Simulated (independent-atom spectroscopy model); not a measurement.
EuSi₂N₂O₂: electron backscattering and penetration

Material: EuSi₂N₂O₂, density 4.821 g/cm³ (from a DFT-relaxed cell). Monte Carlo simulation with 6000 electron tracks, free-atom Dirac elastic cross sections and the Joy-Luo stopping power; no straggling, secondaries or channelling.

Input settings:

```yaml
task: "sem"
elements: ["Eu", "Si", "N", "O"]
counts: [1, 2, 2, 2]
density: 4.821   # g/cm^3
beam_energy: [3, 5, 30]   # keV
tilt: 0   # deg
```

Beam tilt 0° from the normal.

```tsv
beam (keV)	backscatter coefficient	mean exit energy / beam energy	depth holding 99 % of tracks (nm)	median deposition depth (nm)	radius holding 90 % of exits (nm)
3	0.29	0.69	97	30	45
5	0.30	0.69	200	65	110
30	0.32	0.70	3700	1200	2100
```

Run: 1.3 s of CPU time on 1 thread of Intel(R) Xeon(R) Processor @ 2.60GHz (shared host), peak memory 0.87 GiB.
